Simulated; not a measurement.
One crystal and one scan (energy against volume) at two levels, PBEsol (plane waves to 420 eV, PAW, scalar-relativistic) and PBE (plane waves to 420 eV, PAW, scalar-relativistic), each from its own relaxed cell and on its own mesh. The cell shown is that of PBEsol.

AlB$_{2}$ (space group P6/mmm)

```
CELL_PARAMETERS angstrom
      2.99796     0.00000     0.00000
     -1.49898     2.59631     0.00000
      0.00000     0.00000     3.26396
ATOMIC_POSITIONS crystal
  Al 0.00000 0.00000 0.00000
  B  0.66667 0.33333 0.50000
  B  0.33333 0.66667 0.50000
```

E(V) scan at fixed shape, V₀ the volume above. Symmetry pins the atoms to their sites.

E stands for the smeared free energy. AlB2 was relaxed with its symmetry unable to fall. With the shape held, the modulus is that of even scaling; a crystal free to change shape is softer. Percentages come from the unrounded values. Both scans cover V/V₀ from 0.940 to 1.060.

Results of PBEsol:

```
Item                                                                         Value
---------------------------------------------------------------------------  -----
Lattice constant a (Å)                                                       2.998
Lattice constant c (Å)                                                       3.264
Relaxed volume (Å³/atom)                                                      8.47
Pressure at the smallest volume (GPa)                                         13.6
Bulk modulus at fixed cell shape B₀ (third-order Birch-Murnaghan fit) (GPa)  195.8
Pressure for 5 % compression (fit) (GPa)                                      11.1
```

Task: Estimate the PBE values.

Result: 
```csv
quantity,PBE,PBEsol − PBE
Lattice constant a (Å),3.008,-0.010 (-0.3 %)
Lattice constant c (Å),3.290,-0.026 (-0.8 %)
Relaxed volume (Å³/atom),8.59,-0.12 (-1.4 %)
Pressure at the smallest volume (GPa),13.2,+0.4 (+3 %)
Bulk modulus at fixed cell shape B₀ (third-order Birch-Murnaghan fit) (GPa),189.9,+5.9 (+3.1 %)
Pressure for 5 % compression (fit) (GPa),10.7,+0.4 (+3 %)
```

PBEsol gives the higher value for: pressure at the smallest volume; bulk modulus at fixed cell shape B₀; pressure for 5 % compression. PBEsol gives the lower value for: lattice constant a; lattice constant c; relaxed volume. Neither level is exact: the differences show how much the result hangs on the functional.

(Under strain, the slope of the energy per volume gives the stress and its curvature an elastic modulus.)
